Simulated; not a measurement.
Mn₃ZnN:
```yaml
crystal:
  lattice:
    - [3.72687, 0.00000, 0.00000]
    - [0.00000, 3.72687, 0.00000]
    - [0.00000, 0.00000, 3.72687]
  atoms:
    - { symbol: Mn, position: [0.50000, 0.00000, 0.50000] }
    - { symbol: Mn, position: [0.00000, 0.50000, 0.50000] }
    - { symbol: Mn, position: [0.50000, 0.50000, 0.00000] }
    - { symbol: Zn, position: [0.00000, 0.00000, 0.00000] }
    - { symbol: N, position: [0.50000, 0.50000, 0.50000] }
```

Relaxed with PBEsol. The run started spin-polarised and ended ferromagnetic. Special points in fractions of this cell's reciprocal vectors: Γ (0.000, 0.000, 0.000); X (0.000, 0.500, 0.000); M (0.500, 0.500, 0.000); R (0.500, 0.500, 0.500).

Question: List the band energies nearest the Fermi level at these points for PBEsol in a plane-wave PAW code.

Answer: In eV from the Fermi level; about four levels below and three above (degenerate sets whole), none deeper than 8.9 eV; points with the same levels are listed once.

```json
[
 {"k": "Γ ↑", "below": "-0.78 -0.78 -0.78 -0.72 -0.72", "above": "0.69 0.70 0.70 0.70"},
 {"k": "X ↑", "below": "-0.87 -0.87 -0.81 -0.19", "above": "0.49 0.49 0.70"},
 {"k": "M ↑", "below": "-0.80 -0.57 -0.55 -0.51", "above": "0.29 1.23 1.27 1.27"},
 {"k": "R ↑", "below": "-1.37 -1.37 -1.37 -0.46 -0.46", "above": "0.56 0.56 0.56"},
 {"k": "Γ ↓", "below": "-2.57 -2.57 -2.57 -1.83 -1.83", "above": "0.58 0.58 0.91 0.91 0.91"},
 {"k": "X ↓", "below": "-2.12 -2.12 -0.75 -0.24", "above": "0.47 0.51 0.51"},
 {"k": "M ↓", "below": "-0.99 -0.99 -0.75 -0.75", "above": "0.33 0.47 0.54"},
 {"k": "R ↓", "below": "-0.75 -0.75 -0.75 -0.75 -0.75 -0.75", "above": "1.36 1.36 1.72 1.72 1.72"}
]
```

Space group Pm-3m (anti-perovskite). The first step of the workflow began from a Materials Project structure, measured or hypothetical; the Crystallography Open Database files this formula in space group No. 221, but the cells were not matched. Its standing as an ambient phase is unchecked. Symmetry was held in the PBEsol relaxation; its stability against distortions is not shown here. Spin order of the final state: ferromagnetic, chosen from 4 collinear starts compared on coarse meshes (ties went to the first, and starts can fall back to one state), not a proven ground state. No Hubbard U is applied.

Potentials: the later of the program's two PAW sets.
